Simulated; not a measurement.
## Computed map of one atom of the cell: Sn (beta-Sn type, space group I4_1/amd)

Sn (beta-Sn type, space group I4_1/amd)

```
Sn
1.0
   -2.91656     2.91656     1.57902
    2.91656    -2.91656     1.57902
    2.91656     2.91656    -1.57902
Sn
2
Direct
  0.75000   0.25000   0.50000
  0.00000   0.00000   0.00000
```

In this cell atom 2 (Sn, nearest neighbour Sn at 3.022 Å; its periodic images, 3.16 Å or more away, move with it) is moved by u·(0.707, 0.707, 0.000) + v·(0.000, 0.000, 1.000); the rest is frozen.

The numbers are results of PBEsol (plane waves to 420 eV, PAW, scalar-relativistic), not measurements. k mesh 13×13×13 (Γ-centred), Fermi-Dirac smearing 0.05 eV. The energy includes the smearing's −TS. Compression counts positive. With partly filled bands, energies and forces of such displacements shift with the k mesh and the smearing. Sn was relaxed with its symmetry unable to fall. The PAW data are the program's earlier set. ΔE is measured from the undisplaced structure. Axes are in Å.

ΔE (meV/cell), with u across and v down:

```tsv
v \ u	-0.450	-0.225	0.000	0.225	0.450
-0.450	434	129	33	129	434
-0.225	414	107	10	107	414
0.000	404	98	0	98	404
0.225	414	107	10	107	414
0.450	434	129	33	129	434
```

P (GPa), with u across and v down:

```
v \ u   -0.450  -0.225  0.000  0.225  0.450
------  ------  ------  -----  -----  -----
-0.450     4.7     1.3    0.2    1.3    4.7
-0.225     4.5     1.2    0.0    1.2    4.5
0.000      4.4     1.1    0.0    1.1    4.4
0.225      4.5     1.2    0.0    1.2    4.5
0.450      4.7     1.3    0.2    1.3    4.7
```

Read from the data:

- Principal force constants in the plane (five-point differences of the forces): 0.4 and 3.8 eV/Å²
- Softest direction at the centre: along v
- Centre of the map: a minimum
- Lowest place on the grid: u = 0.000 Å, v = 0.000 Å (0 meV/cell)
- Highest place on the grid, met at several equal points: u = -0.450 Å, v = -0.450 Å; u = 0.450 Å, v = -0.450 Å; u = -0.450 Å, v = 0.450 Å; u = 0.450 Å, v = 0.450 Å (434 meV/cell)

(A displaced cell: forces are minus the slopes of the energy, force constants its curvatures, and phonons follow from these.)
